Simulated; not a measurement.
InSb:
```cif
data_In2Sb2
_chemical_formula_sum 'In2 Sb2'
_space_group_name_H-M_alt 'Immm'
_space_group_IT_number 71
_space_group_name_Hall '-I 2 2'
_cell_length_a 4.22205
_cell_length_b 4.35311
_cell_length_c 6.05737
_cell_angle_alpha 90.000
_cell_angle_beta 90.000
_cell_angle_gamma 90.000
loop_
_space_group_symop_operation_xyz
  'x, y, z'
  '-x, -y, -z'
  '-x, -y, z'
  'x, y, -z'
  'x, -y, -z'
  '-x, y, z'
  '-x, y, -z'
  'x, -y, z'
  'x+1/2, y+1/2, z+1/2'
  '-x+1/2, -y+1/2, -z+1/2'
  '-x+1/2, -y+1/2, z+1/2'
  'x+1/2, y+1/2, -z+1/2'
  'x+1/2, -y+1/2, -z+1/2'
  '-x+1/2, y+1/2, z+1/2'
  '-x+1/2, y+1/2, -z+1/2'
  'x+1/2, -y+1/2, z+1/2'
loop_
_atom_site_label
_atom_site_type_symbol
_atom_site_symmetry_multiplicity
_atom_site_Wyckoff_symbol
_atom_site_fract_x
_atom_site_fract_y
_atom_site_fract_z
_atom_site_occupancy
In1 In 2 a 0.00000 0.00000 0.00000 1
Sb1 Sb 2 c 0.00000 0.00000 0.50000 1
```
(The calculation used a cell of 2 atoms; values per cell refer to that cell.)

Relaxed with r²SCAN+D4.

Problem. Tabulate the valence density and the electron localisation function along the shortest In–Sb contact (3.03 Å), r²SCAN+D4 in a plane-wave PAW code.

Solution. 

```
distance from In (Å)  density (e/Å³)   ELF
--------------------  --------------  ----
0.30                            8.06  0.01
0.45                            5.73  0.04
0.61                            3.51  0.13
0.76                            1.73  0.23
0.91                            0.71  0.25
1.06                            0.40  0.23
1.21                            0.29  0.27
1.36                            0.25  0.40
1.51                            0.25  0.54
1.67                            0.28  0.61
1.82                            0.36  0.58
1.97                            0.48  0.49
2.12                            0.74  0.40
2.27                            1.60  0.30
2.42                            3.66  0.17
2.57                            7.05  0.07
2.73                           11.10  0.04
```

The density is the valence pseudo-density with augmentation charge, so density and ELF within about 1 Å of a nucleus are not all-electron values.

The start of the workflow was typed in or built on a structure type; the Crystallography Open Database copy checked does not list it. It is not the phase usual at ambient conditions (space group No. 216). The cell lies within 0.15 Å of space group Fm-3m (rock salt), so the lower symmetry may be a remainder of the relaxation. The cell keeps a stress of up to 0.2 GPa. Symmetry was held in the r²SCAN+D4 relaxation; its stability against distortions is not shown here. Scalar-relativistic: spin–orbit coupling is off unless named, which matters more the heavier the elements.

Potentials: the earlier of the program's two PAW sets. The files were generated under PBE; for other functionals the program regenerates the frozen cores, and for LDA and PBEsol the local potential too.
